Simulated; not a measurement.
**CsCl-type FrBr**

The computed numbers are results of r²SCAN, scalar-relativistic (no spin polarisation) in a plane-wave PAW code at 600 eV, 6×6×6 k-mesh, Gaussian smearing of 0.05 eV. The datasets are the program's generated set soft_2.

```
Fr Br
1.0
     4.40806    0.00000    0.00000
     0.00000    4.40806    0.00000
     0.00000    0.00000    4.40806
Fr Br
1 1
Direct
  0.00000 0.00000 0.00000
  0.50000 0.50000 0.50000
```

This is a trial structure made by placing the elements on a prototype's sites, so it needn't be the stable form.

The cell above was scaled in volume, its shape and atoms being fixed by the lattice's symmetry. Energies are counted from the cell above.

| V (Å³/atom) | ΔE (meV/atom) | P from the stress (GPa) |
| --- | --- | --- |
| 41.113 | 3.61 | 0.70 |
| 41.970 | 0.89 | 0.33 |
| 42.826 | 0.00 | 0.01 |
| 43.683 | 0.73 | -0.28 |
| 44.539 | 2.89 | -0.53 |
| 45.824 | 8.44 | -0.85 |

Task: Do the energies and the pressures agree? Compare −ΔE/ΔV between neighbouring points (1 meV/Å³ = 0.1602 GPa) with the mean of their pressures.

Result: 
| interval (Å³/atom) | −ΔE/ΔV (GPa) | mean P (GPa) |
| --- | --- | --- |
| 41.11 to 41.97 | 0.5 | 0.5 |
| 41.97 to 42.83 | 0.2 | 0.2 |
| 42.83 to 43.68 | -0.1 | -0.1 |
| 43.68 to 44.54 | -0.4 | -0.4 |
| 44.54 to 45.82 | -0.7 | -0.7 |
They differ by 0.01 GPa at most.

Task: What do the two routes give for V0, B0 and B0′?

Result: A third-order Birch–Murnaghan fit of the energies: V0 = 42.85 Å³/atom, B0 = 15.1 GPa, B0′ = 5.3. A polynomial of P in ln V, with B = −dP/d ln V at P = 0: V0 = 42.85 Å³/atom, B0 = 15.1 GPa, B0′ = 5.3.

B0·V0 = 15.1 GPa × 42.85 Å³ = 4.03 eV/atom sets the scale: near the minimum ΔE ≈ ½ B0 V0 x², with x = V/V0 − 1, and a pressure of 0.15 GPa squeezes the volume by about 1 %. At the ends of the curve: x = −4.1 % predicts 3.3 meV/atom and the run gives 3.6; x = +6.9 % predicts 9.7 meV/atom and the run gives 8.4. The curve is steeper than the parabola on the compressed side and flatter on the expanded side: the bulk modulus rises with pressure.

 Scalar-relativistic only: spin–orbit splittings of the heavy atoms' levels are missing.

Run times: 6 of the runs behind this (r2SCAN single point; inputs of 2 atoms) needed 3.3 to 11 s of wall time each (median 3.6 s), on 2 threads (processor not recorded). The program was a development build.
